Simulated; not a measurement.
Cs2AgBiBr6 in space group Fm-3m (No. 225; Bi on 4a, Ag on 4b, Cs on 8c, Br on 24e) at seven volumes, the unnamed program at the LDA level (PAW), shape and atoms relaxed at each. One row is withheld.

```json
[
 {"V (Å³/atom)": "30.241", "P (GPa)": "3.99"},
 {"V (Å³/atom)": "31.238", "P (GPa)": "2.41"},
 {"V (Å³/atom)": "32.235", "P (GPa)": "1.09"},
 {"V (Å³/atom)": "33.232", "P (GPa)": "0.00"},
 {"V (Å³/atom)": "34.229", "P (GPa)": "?"},
 {"V (Å³/atom)": "35.226", "P (GPa)": "-1.64"},
 {"V (Å³/atom)": "36.223", "P (GPa)": "-2.25"}
]
```

**Question.** Fit the shown pressures and predict the withheld one.

**Answer.** P = (3/2)B₀(x^(7/2) − x^(5/2))[1 + (3/4)(B′ − 4)(x − 1)] with x = (V₀/V)^(2/3). Least squares on the six rows gives V₀ = 33.235 Å³/atom, B₀ = 32.9 GPa, B′ = 5.32. At V = 34.229, x = 0.9805 and P = -0.90 GPa. The run itself gave -0.90 GPa.

The LDA relaxation kept the symmetry of its start; of distortions, only those at the zone centre were tested, and some modes there are weakly imaginary. No spin polarisation was allowed. Scalar-relativistic: spin–orbit coupling is off unless named, which matters more the heavier the elements.

Potentials: the later of the program's two PAW sets.
